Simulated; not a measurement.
Input file for the program:

Input:
```yaml
crystal:
  lattice:
    - [4.4309170005, 0.0, 0.0]
    - [0.0, 4.4309170005, 0.0]
    - [0.0, 0.0, 4.4309170005]
  atoms:
    - { symbol: Co, position: [0.8547460498, 0.6452539502, 0.3547460498] }
    - { symbol: Co, position: [0.6452539502, 0.3547460498, 0.8547460498] }
    - { symbol: Co, position: [0.3547460498, 0.8547460498, 0.6452539502] }
    - { symbol: Co, position: [0.1452539502, 0.1452539502, 0.1452539502] }
    - { symbol: Si, position: [0.1567651081, 0.3432348919, 0.6567651081] }
    - { symbol: Si, position: [0.3432348919, 0.6567651081, 0.1567651081] }
    - { symbol: Si, position: [0.6567651081, 0.1567651081, 0.3432348919] }
    - { symbol: Si, position: [0.8432348919, 0.8432348919, 0.8432348919] }
kpoints:
  mp_grid: { grid: [9, 9, 9] }
basis: { xc_grid: 2 }
hamiltonian:
  xc: pbe
  pseudopotentials: { paw: { folder: ./paw }, kind: paw }
scf:
  occupations: { method: gaussian, width: 0.05 }
relax:
  f_tol: 0.01
  max_steps: 60
  cell: { stress_tol: 0.03 }
output: { eigenvalues: true }
```

Output (shortened):

```
Pseudopotential: Co, paw, valence charge 17
Pseudopotential: Si, paw, valence charge 4
Functional definition: PBE
Crystal: 8 atoms, lattice volume = 86.992 Å³
Basis set: ecut = 420 eV, 1743 PW (Γ), exchange–correlation on 60×60×60 points (8 copies of the dense FFT grid, shifted against one another)
Bands: 51, of which v1, the nominal top of the filled ones, is band 42 counted from 1 (41 counted from 0)
Symmetry: 12 space group operations
Space group: P213 (ITA 198), of the structure as read, at distance tolerance 4.4e-5 Å
k-points: 45 of 729 (time reversal used)
SCF iter   1: F=—  HF=-23054.349618 eV  |F-HF|=—  |Δ(HF+E_count)|=         —  Δρ=1.13e-1  dr2=1.10e1  ethr=3.10e-3  ⟨swp⟩=6.4  Hψ=8782  notcnv=0  defer=7
preconditioner: auto → Kerker (q_TF=auto, 2.712 Å⁻¹)
SCF iter   2: F=—  HF=-23053.457307 eV  |F-HF|=—  |Δ(HF+E_count)|=   8.92e-1  Δρ=5.28e-2  dr2=3.17e0  ethr=3.10e-3  ⟨swp⟩=3.1  Hψ=4040  notcnv=0  defer=141
SCF iter   3: F=—  HF=-23052.755336 eV  |F-HF|=—  |Δ(HF+E_count)|=   7.02e-1  Δρ=1.73e-2  dr2=3.24e-1  ethr=3.10e-3  ⟨swp⟩=2.0  Hψ=3584  notcnv=0  defer=141
SCF iter   4: F=—  HF=-23052.708565 eV  |F-HF|=—  |Δ(HF+E_count)|=   4.68e-2  Δρ=6.62e-3  dr2=2.08e-2  ethr=3.85e-4  ⟨swp⟩=2.2  Hψ=3089  notcnv=0  defer=137
SCF iter   5: F=—  HF=-23052.708065 eV  |F-HF|=—  |Δ(HF+E_count)|=   5.00e-4  Δρ=1.74e-3  dr2=3.13e-3  ethr=2.48e-5  ⟨swp⟩=2.1  Hψ=3027  notcnv=0  defer=137
SCF iter   6: F=—  HF=-23052.707510 eV  |F-HF|=—  |Δ(HF+E_count)|=   5.55e-4  Δρ=3.24e-4  dr2=1.12e-4  ethr=3.73e-6  ⟨swp⟩=2.1  Hψ=2736  notcnv=0  defer=137
SCF iter   7: F=—  HF=-23052.707485 eV  |F-HF|=—  |Δ(HF+E_count)|=   2.49e-5  Δρ=4.95e-5  dr2=1.62e-6  ethr=1.34e-7  ⟨swp⟩=2.0  Hψ=3079  notcnv=0  defer=137
SCF iter   8: F=—  HF=-23052.707749 eV  |F-HF|=—  |Δ(HF+E_count)|=   2.64e-4  Δρ=1.30e-5  dr2=9.38e-8  ethr=1.19e-10  ⟨swp⟩=10.2  Hψ=12412  notcnv=0
SCF iter   9: F=-23052.707749 eV  HF=-23052.707749 eV  |F-HF|=6.62e-9  |Δ(HF+E_count)|=   3.96e-8  Δρ=3.28e-6  dr2=1.00e-8  ethr=1.12e-10  ⟨swp⟩=3.0  Hψ=8724  notcnv=0
SCF 1 converged in 9 iterations: F = -23052.707749 eV  dr2 = 1.00e-8
relax step   1: F+E_penalty+E_count = -23052.70774864 eV  Δ(F+E_penalty+E_count) = +0.000e0 eV  max|allowed force component| = 7.454e-3 eV/Å  Δτ_max = 0.0000 Å  P = -0.025 GPa  Ω = 86.992 Å³  (9 SCF iters, dr2 threshold 1.00e-7 eV, accepted)
Crystal: 8 atoms, lattice volume = 86.992 Å³
iter 1 solved again at ethr=8.01e-7 eV; its pass at ethr=3.10e-3 eV (dr2=6.73e-4 eV) is discarded
SCF iter   1: F=—  HF=-23052.707487 eV  |F-HF|=—  |Δ(HF+E_count)|=         —  Δρ=3.99e-6  dr2=9.01e-9  ethr=8.01e-7  ⟨swp⟩=2.8  Hψ=14194  notcnv=0
preconditioner: auto → Kerker (q_TF=auto, 2.712 Å⁻¹)
SCF iter   2: F=—  HF=-23052.707749 eV  |F-HF|=—  |Δ(HF+E_count)|=   2.61e-4  Δρ=3.42e-6  dr2=8.79e-9  ethr=1.07e-11  ⟨swp⟩=3.4  Hψ=6277  notcnv=0
SCF iter   3: F=—  HF=-23052.707749 eV  |F-HF|=—  |Δ(HF+E_count)|=  3.53e-10  Δρ=2.28e-6  dr2=4.18e-9  ethr=1.05e-11  ⟨swp⟩=1.0  Hψ=2295  notcnv=0
SCF iter   4: F=—  HF=-23052.707749 eV  |F-HF|=—  |Δ(HF+E_count)|=  4.69e-10  Δρ=6.27e-7  dr2=3.55e-10  ethr=4.97e-12  ⟨swp⟩=2.3  Hψ=3265  notcnv=0
iter 5 did not close the SCF: its close was put off for the readings that it lacked (scf_convergence_deferred on its scf_iter line)
SCF iter   5: F=-23052.707749 eV  HF=-23052.707749 eV  |F-HF|=0.00e0  |Δ(HF+E_count)|=  6.55e-11  Δρ=1.48e-7  dr2=1.60e-11  ethr=1.00e-12  ⟨swp⟩=1.0  Hψ=2295  notcnv=0
SCF iter   6: F=-23052.707749 eV  HF=-23052.707749 eV  |F-HF|=7.28e-12  |Δ(HF+E_count)|=    0.00e0  Δρ=7.67e-8  dr2=3.43e-12  ethr=1.00e-12  ⟨swp⟩=4.1  Hψ=10221  notcnv=0
SCF 2 converged in 6 iterations: F = -23052.707749 eV  dr2 = 3.43e-12
relax step   2: F+E_penalty+E_count = -23052.70774865 eV  Δ(F+E_penalty+E_count) = -4.857e-9 eV  max|allowed force component| = 7.433e-3 eV/Å  Δτ_max = 0.0000 Å  P = -0.026 GPa  Ω = 86.992 Å³  stress off target by 2.56e-2 GPa  SCF on the basis re-selected at …
basis re-selected at this cell: Δ(F+E_penalty+E_count) = -4.857e-9 eV, ΔP =  0.000 GPa vs the last step
the relaxation is at rest under the 12 symmetry operations that the run kept from its start: a minimum is not shown …
SCF converged after 6 iterations
Free energy (F): -23052.707749 eV
Harris-Foulkes:  -23052.707749 eV  (|F-HF|=7.28e-12)
Internal energy: -23052.706052 eV  (E = F + TS)
E sigma→0 (E₀):  -23052.706900 eV
Entropy (-TS):   -0.001697 eV (-0.212 meV/atom)
Fermi energy:    16.658898 eV
--- Per-component energies (eV) ---
  E_band       = -947.528641
  E_kinetic    = 1366.822839
  E_local      = -13481.732793  (includes V_loc(G=0)·N_el)
  E_nonlocal   = 1839.340591
  E_hartree    = 6136.655024
  E_xc         = -607.053869
  E_vxc        = -682.841466  (∫ρ·V_xc dr)
  E_paw        = -8351.829494  (= ΣΔE_a)
  E_vpaw       = -2262.427772  (= ΣTr[D̂ρ^β])
  E_aug_tail   = 0.000060  (compensation charges beyond the density's cutoff)
  E_ewald      = -9954.908408
  E_smearing   = -0.001697  (= −TS)
  E_closure    = 0.000000  (closes the sum)
  Σ components = -23052.707749   (vs F -23052.707749, Δ=0.00e0)
  [band-id]    e_kinetic+e_local+e_nonlocal+2·e_hartree+e_vxc+e_vpaw+e_augmentation_tail = -947.528495   (vs E_band -947.528641, Δ=1.47e-4)
--- Forces (eV/Å), atoms counted from 1 ---
  atom   1  Co     0.00743278    -0.00743278     0.00743278
  atom   2  Co    -0.00743278     0.00743278     0.00743278
  atom   3  Co     0.00743278     0.00743278    -0.00743278
  atom   4  Co    -0.00743278    -0.00743278    -0.00743278
  atom   5  Si     0.00277925    -0.00277925     0.00277925
  atom   6  Si    -0.00277925     0.00277925     0.00277925
  atom   7  Si     0.00277925     0.00277925    -0.00277925
  atom   8  Si    -0.00277925    -0.00277925    -0.00277925
  max |Σ_I F_I| component: 2.34e-17 eV/Å
--- Stress (GPa, compression-positive) ---
       -0.025593       0.000000       0.000000
        0.000000      -0.025593       0.000000
        0.000000       0.000000      -0.025593
  P = ⅓ Tr σ = -0.0256 GPa (-0.256 kbar)
--- Band table (eV; the first three rows and the last of 45) ---
  k-point 0: bands = ["-78.1482", "-78.1368", "-78.1368", "-78.1368", "-41.5310", "-41.5310", "-41.5310", "-41.4899", "-41.4622", "-41.4622", "-41.4622", "-41.4257", "-41.4257", "-41.4104", "-41.4104", "-41.4104", "2.9674", "8.4686", "8.4686", "8.4686", …
  k-point 1: bands = ["-78.1480", "-78.1379", "-78.1367", "-78.1360", "-41.5344", "-41.5314", "-41.5265", "-41.4908", "-41.4675", "-41.4633", "-41.4556", "-41.4255", "-41.4245", "-41.4117", "-41.4113", "-41.4097", "3.0595", "7.7750", "8.5274", "8.9820", …
  k-point 2: bands = ["-78.1472", "-78.1394", "-78.1365", "-78.1355", "-41.5365", "-41.5326", "-41.5211", "-41.4935", "-41.4713", "-41.4661", "-41.4482", "-41.4248", "-41.4216", "-41.4138", "-41.4134", "-41.4096", "3.3338", "6.9187", "8.7004", "9.3965", …
  k-point 44: bands = ["-78.1406", "-78.1404", "-78.1389", "-78.1387", "-41.5269", "-41.5263", "-41.5220", "-41.5212", "-41.4590", "-41.4580", "-41.4513", "-41.4502", "-41.4114", "-41.4110", "-41.4083", "-41.4079", "6.7323", "6.9454", "7.3877", "7.5749", …
--- Relaxed structure (1 steps of the walk, 1 accepted, 1 SCFs on fresh bases) ---
  F+E_penalty+E_count = -23052.70774865 eV   max|allowed force component| = 7.433e-3 eV/Å   (the final SCF, on the basis selected at the relaxed cell)
  cell:  # Å, volume = 86.9923 Å³
    - [4.4309170005, 0.0, 0.0]
    - [0.0, 4.4309170005, 0.0]
    - [0.0, 0.0, 4.4309170005]
  atoms:
    - { symbol: Co, position: [0.8547460498, 0.6452539502, 0.3547460498] }
    - { symbol: Co, position: [0.6452539502, 0.3547460498, 0.8547460498] }
    - { symbol: Co, position: [0.3547460498, 0.8547460498, 0.6452539502] }
    - { symbol: Co, position: [0.1452539502, 0.1452539502, 0.1452539502] }
    - { symbol: Si, position: [0.1567651081, 0.3432348919, 0.6567651081] }
    - { symbol: Si, position: [0.3432348919, 0.6567651081, 0.1567651081] }
    - { symbol: Si, position: [0.6567651081, 0.1567651081, 0.3432348919] }
    - { symbol: Si, position: [0.8432348919, 0.8432348919, 0.8432348919] }
```

Cost: about 60 core-seconds (a rough figure) on shared cores.

Space group P2_13. The cell was relaxed with PBE under the symmetry of its start. The run is not spin-polarised.

Potentials: the earlier of the program's two PAW sets.

The program is a plane-wave DFT code.
